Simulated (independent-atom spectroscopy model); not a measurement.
Simulated for a thin foil from relativistic binary-encounter-Bethe cross sections with tabulated yields, Coster-Kronig feeding and branching; no absorption or detector response. Only a fixed set of main lines is modelled (Kα, Kβ; from Sc Lℓ, Lη, Lα, Lβ1-4,6,15, Lγ1-3; from Gd Mα and Mβ, which are rough), and Siegbahn partners within 80 eV are merged at their weighted mean. Lines under 0.5 % are left out. Conditions: 100 keV beam, spectrum up to 20 keV.

Task: Every element of the compound shows at least one peak. Which elements are present, and in what ratio?

```
energy (keV)  relative intensity
       0.446                 5.7
       0.454                 1.9
       0.511                22.5
       0.518                 7.9
       0.590                 2.0
       0.677               100.0
       4.950                54.1
       5.427                 7.1
```

In this model the signal per atom, relative to the largest, is 1.00 for the peak at 4.950, 0.617 for the peak at 0.677.

Result: VF₃. Assignments: 0.446 V Lℓ, 0.454 V Lη, 0.511 V Lα1,2, 0.518 V Lβ1, 0.590 V Lβ3,4, 0.677 F Kα1,2, 4.950 V Kα1,2, 5.427 V Kβ1,3. Intensity over signal per atom gives V 54.1/1.00 ≈ 54, F 100.0/0.617 ≈ 160, in the ratio 1 : 3.
